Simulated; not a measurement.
# Polymorphs and borrowed structures of InSnBr3

InSnBr3 was placed in 3 structures, taken from a database of computed structures, borrowed from other compounds or built from prototypes, and relaxed with PBEsol and then r2SCAN+rVV10, symmetry kept. Energies are static, from a final single point; gaps are the least over its mesh and special points. Computed values for non-magnetic cells; some structures come from databases, others from prototypes and may be hypothetical.

```
                       start  ends in  volume (Å³/atom)  energy, r2SCAN+rVV10 (meV/atom)  gap, r2SCAN+rVV10 (eV)     shaken (PBEsol)
       SrTiO3 type (No. 140)   I4/mcm             35.40                               36                    0.87          not tested
database cell R3c (10 atoms)      R3c             33.69                                0                    2.83          not tested
  database cell P1 (5 atoms)       R3             39.73                               44                    1.17  returns (10 atoms)
```
Energies count from the lowest cell; the last column tells what a randomly displaced small cell does when relaxed without symmetry, which tests only the distortions that fit it.

Of the symmetric cells the lowest is the one started from database cell R3c (10 atoms), which ends in R3c (No. 161), 36 meV an atom below the next (SrTiO3 type (No. 140)). Other structures, not tried here, could lie lower.

The cells in order of energy (the first three):
- database cell R3c (10 atoms): R3c, 33.69 Å³ an atom. In is surrounded by 6 Br at 3.24–3.35 Å; Sn is surrounded by 6 Br at 2.77–3.24 Å; Br is surrounded by 2 Sn at 2.77–3.24 Å and 2 In at 3.24–3.35 Å.
- SrTiO3 type (No. 140): I4/mcm, 35.40 Å³ an atom. In has 4 Br at 3.44 Å; Sn has 6 Br at 2.89–2.91 Å; Br has 2 Sn at 2.91 Å and 2 In at 3.44 Å; Br has 2 Sn at 2.89 Å.
- database cell P1 (5 atoms): R3, 39.73 Å³ an atom. Around In lie 3 Br at 3.12 Å; around Sn lie 6 Br at 2.78–3.11 Å; around Br lie 2 Sn at 2.79–3.11 Å and 1 In at 3.12 Å; around Br lie 2 Sn at 2.78–3.11 Å and 1 In at 3.12 Å.

The lowest symmetric cell:
```
CELL_PARAMETERS angstrom
4.25280 2.45536 5.37695
-4.25280 2.45536 5.37695
0.00000 -4.91071 5.37695
ATOMIC_POSITIONS crystal
In 0.73377 0.73377 0.73377
In 0.23377 0.23377 0.23377
Sn 0.98010 0.98010 0.98010
Sn 0.48010 0.48010 0.48010
Br 0.81857 0.10782 0.33123
Br 0.10782 0.33123 0.81857
Br 0.33123 0.81857 0.10782
Br 0.83123 0.60782 0.31857
Br 0.31857 0.83123 0.60782
Br 0.60782 0.31857 0.83123
```

Spin-orbit coupling is left out, which matters wherever the heavy atoms make up the band edges.

Wall times with 5 to 10 atoms in the input: r2SCAN+rVV10 single point (3 runs), 30 s to 1.8 min each; PBEsol relaxation (4 runs), 46 s to 2.8 min each; r2SCAN+rVV10 relaxation (3 runs), 67 s to 6.2 min each. They ran on 2 to 4 threads of Arm Neoverse V1 or Arm Neoverse V2. Launch command of the longest: `dft run input.yaml --threads 2 --pin off --max-ram 2211MiB --backend cpu --events-out ev --progress --plain --runs-dir out`. The times give a sense of scale, and aren't a controlled comparison. The hosts were shared, and the program was a development build.
